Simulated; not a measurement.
Sr(AlTe₂)₂ (space group I422)

```
CELL_PARAMETERS angstrom
     -4.20071     4.20071     3.35810
      4.20071    -4.20071     3.35810
      4.20071     4.20071    -3.35810
ATOMIC_POSITIONS crystal
  Sr 0.00000 0.00000 0.00000
  Al 0.00000 0.50000 0.50000
  Al 0.50000 0.00000 0.50000
  Te 0.07929 0.92071 0.50000
  Te 0.92071 0.42071 0.84143
  Te 0.42071 0.57929 0.50000
  Te 0.57929 0.07929 0.15857
```

Equation-of-state scan: isotropic scaling of the cell above, V₀ being its volume. The atoms relax within the cell's symmetry.

Level of theory: r2SCAN (plane waves to 500 eV, PAW, scalar-relativistic). k mesh 6×6×6 (Γ-centred), Fermi-Dirac smearing 0.05 eV. Energies are smeared free energies. Stress and pressure are positive under compression. With the shape held, the modulus is that of even scaling; a crystal free to change shape is softer. Spin-orbit coupling is left out, though Te is heavy. Sr(AlTe2)2 was relaxed with its symmetry unable to fall. This structure of Sr(AlTe2)2 comes from the Materials Project and wasn't matched to a measured cell, so whether it has been observed is unchecked. ΔE is measured from the relaxed starting cell.

```json
[
 {"V (Å³/atom)": "28.443", "ΔE (meV/atom)": "103.7"},
 {"V (Å³/atom)": "29.798", "ΔE (meV/atom)": "53.3"},
 {"V (Å³/atom)": "31.152", "ΔE (meV/atom)": "21.7"},
 {"V (Å³/atom)": "32.507", "ΔE (meV/atom)": "5.0"},
 {"V (Å³/atom)": "33.861", "ΔE (meV/atom)": "0.0"},
 {"V (Å³/atom)": "35.216", "ΔE (meV/atom)": "4.3"},
 {"V (Å³/atom)": "36.570", "ΔE (meV/atom)": "16.0"},
 {"V (Å³/atom)": "37.924", "ΔE (meV/atom)": "withheld"},
 {"V (Å³/atom)": "39.279", "ΔE (meV/atom)": "55.5"}
]
```

Fit a third-order Birch-Murnaghan form (E₀, V₀, B₀, B₀′ free) to the given rows and predict ΔE at V = 37.924.

Least squares on the 8 given rows: ΔE = E₀ + (9V₀B₀/16)·y²·[2 + (B₀′ − 4)y], y = (V₀/V)^(2/3) − 1, with V₀ = 33.859 Å³/atom, B₀ = 27.34 GPa (160.2 GPa = 1 eV/Å³; the term in eV is multiplied by 1000), B₀′ = 4.83, E₀ = 0.01 meV/atom; root-mean-square residual 0.03 meV/atom. At 37.924 the fit gives 33.4 meV/atom; the calculation gives 33.4 meV/atom, the same to the digits shown. For the pressure the fit gives -2.36 GPa against the computed -2.36 GPa.

(Under strain, the slope of the energy per volume gives the stress and its curvature an elastic modulus.)
